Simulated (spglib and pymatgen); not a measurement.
SrAlGeH structure problem

SrAlGeH: trigonal, a = 4.2658 Å, b = 4.2658 Å, c = 4.9673 Å, α = 90.00°, β = 90.00°, γ = 120.00°.

Q: Compute d for (1 -2 2) and (103) and their interplanar angle.

A: d(1 -2 2) = 1.618 Å, d(103) = 1.511 Å, angle between normals 53.5°; both lie in the zone [-6 -1 2].

Q: Give the spacings of the planes (323) and (-2 3 3) and the angle between them.

A: d(323) = 0.754 Å, d(-2 3 3) = 1.067 Å, angle between normals 63.8°; both lie in the zone [-3 -15 13].

Q: Give the spacings of the planes (130) and (-1 3 3) and the angle between them.

A: d(130) = 1.025 Å, d(-1 3 3) = 1.067 Å, angle between normals 50.1°; both lie in the zone [3 -1 2].

Coordinates from mp-980057 of the Materials Project (computed, not measured). Analysis: spglib and pymatgen, 0.01 Å.
